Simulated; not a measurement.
Zr:
```xyz
2
Lattice="3.1838 0.0000 0.0000 -1.5919 2.7572 0.0000 0.0000 0.0000 5.1186" Properties=species:S:1:pos:R:3 pbc="T T T"
Zr     0.0000     1.8382     3.8389
Zr     1.5919     0.9191     1.2796
```

This is the PBEsol-relaxed structure. x, y and z are the axes in which the lattice vectors are written.

Q: All from plane-wave PAW PBEsol, unless another level is named. Predict the Poisson's ratio.

A: 0.37.

Q: And the elastic constants (relaxed ions, GPa)?

A: C11 = 135, C12 = 79.3, C13 = 72.7, C33 = 172, C44 = 22.5.

Space group P6_3/mmc (hcp (Mg type)). Symmetry was held in the PBEsol relaxation. No spin polarisation was allowed. As this level gives no gap, shear constants depend on the k-mesh and smearing (Fermi–Dirac, 0.1 eV here).

Potentials: the earlier of the program's two PAW sets. The files were generated under PBE; for other functionals the program regenerates the frozen cores, and for LDA and PBEsol the local potential too.
